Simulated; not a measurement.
## Ti₂Cd: a first pass over candidate cells

Theory: DFT PBE, scalar-relativistic, plane waves, PAW. Each cell gets a short relaxation within its symmetry: 420 eV, a coarse mesh through Γ, smearing of 0.2 eV, at most 16 steps to 0.08 eV/Å and 0.8 GPa. No spin polarisation. Energies are free energies per atom, good to about 0.1 eV/atom between metallic cells, end volumes are rough, and groups of ends are read at 0.1 Å.

The candidates are structure types from databases with the species swapped and random cells on Wyckoff sites, with guessed sizes.

| # | made from | sites | V start (Å³/atom) |
| --- | --- | --- | --- |
| 1 | Mn2Ge cell (P6_3/mmc) | Ti 2a, 2d; Cd 2c | 15.0 |
| 2 | Fe2B cell (I4/mcm) | Ti 8h; Cd 4a | 16.0 |
| 3 | random sites (P6/mmm) | Ti 2d; Cd 1b | 18.7 |
| 4 | TbIr2 cell (Fd-3m) | Ti 16c; Cd 8b | 17.1 |
| 5 | random sites (Immm) | Ti 2b, 2a; Cd 2c | 21.3 |
| 6 | random sites (P6_3mc) | Ti 2b, 2a; Cd 2b | 18.5 |
| 7 | GdAg2 cell (I4/mmm) | Ti 4e; Cd 2a | 16.7 |
| 8 | random sites (Pmmn) | Ti 2b, 2b; Cd 2b | 16.8 |
| 9 | random sites (Fm-3m) | Ti 8c; Cd 4b | 20.5 |
| 10 | random sites (P-3m1) | Ti 2d; Cd 1b | 21.0 |
| 11 | random sites (Fmmm) | Ti 8d; Cd 4b | 17.9 |
| 12 | random sites (P-62m) | Ti 3f, 1b; Cd 2e | 17.3 |
| 13 | CaSi2 cell (P-3m1) | Ti 2d; Cd 1a | 21.5 |
| 14 | random sites (P3m1) | Ti 1c, 1c; Cd 1a | 21.0 |
| 15 | ZnPd2 cell (P4/mmm) | Ti 2g, 1b, 1c; Cd 2h | 17.0 |
| 16 | YSi2 cell (P6/mmm) | Ti 2d; Cd 1a | 17.2 |
| 17 | random sites (F-43m) | Ti 16e; Cd 4b, 4d | 19.7 |
| 18 | random sites (P4/mmm) | Ti 2g; Cd 1d | 18.4 |
| 19 | random sites (Pmmn) | Ti 4d; Cd 2a | 18.6 |
| 20 | CaIn2 cell (P6_3/mmc) | Ti 4f; Cd 2b | 19.0 |
| 21 | random sites (P4/mmm) | Ti 2h; Cd 1a | 21.3 |
| 22 | random sites (Cmmm) | Ti 2c, 2b; Cd 2a | 18.3 |
| 23 | random sites (R-3m) | Ti 6c; Cd 3b | 21.1 |
| 24 | ZrH2 cell (I4/mmm) | Ti 4d; Cd 2a | 14.8 |
| 25 | random sites (P-6m2) | Ti 2g, 1c, 1d; Cd 1a, 1f | 18.1 |

Problem. What does the screen give?

Solution. The lowest end, though stopped early, has space group I4/mmm (No. 139) and 18.4 Å³/atom; only candidate 7 reaches it. The lowest start before relaxing, candidate 15, ends close behind. 4 other ends lie within 0.1 eV/atom of it, so the top isn't resolved yet.

```tsv
#	E start (eV/atom)	E end (eV/atom)	end group	V end (Å³/atom)	finished	same end as
7	0.24	0.00	I4/mmm	18.4	stopped early	-
15	0.24	0.04	P4/mmm	18.3	yes	-
13	1.10	0.05	P-3m1	18.8	yes	-
23	0.82	0.06	R-3m	18.9	yes	-
8	2.07	0.07	Pmmn	18.6	yes	-
6	1.62	0.17	P6_3/mmc	18.5	yes	-
1	0.47	0.17	P6_3/mmc	18.4	yes	6
10	0.89	0.23	P-3m1	18.4	stopped early	-
20	0.79	0.23	P6/mmm	18.2	yes	-
16	1.17	0.24	P6/mmm	18.2	yes	20
17	0.83	0.27	Fd-3m	18.5	yes	-
4	0.30	0.27	Fd-3m	18.7	yes	17
14	1.14	0.31	P-6m2	18.8	yes	-
2	0.74	0.35	I4/mcm	19.2	yes	-
18	2.58	0.44	P4/mmm	19.1	yes	-
21	2.76	0.44	P4/mmm	19.2	yes	18
3	2.50	0.58	P6/mmm	19.6	yes	-
19	2.07	0.60	Cmmm	21.4	yes	-
24	1.77	0.70	I4/mmm	21.7	yes	-
11	2.15	0.72	Fmmm	21.9	yes	-
9	0.76	0.74	Fm-3m	21.9	yes	-
5	1.03	0.92	I4/mmm	22.4	yes	-
22	1.76	0.94	P4/mmm	22.5	yes	-
25	1.70	0.97	P-6m2	24.4	yes	-
12	6.01	1.39	P6/mmm	31.3	yes	-
```

Energies count from the lowest end; groups are read at 0.1 Å. Cells stopped early, at the step cap or the time limit, are upper bounds. Ends are matched loosely, so a merged end can be a slightly distorted copy, and ends listed apart can be strained forms of one structure.

The runs shown took about 20 CPU minutes on Arm Neoverse V1, a shared host. Some structure types and database cells were kept out of the candidates from the start, so a known form may be missing.
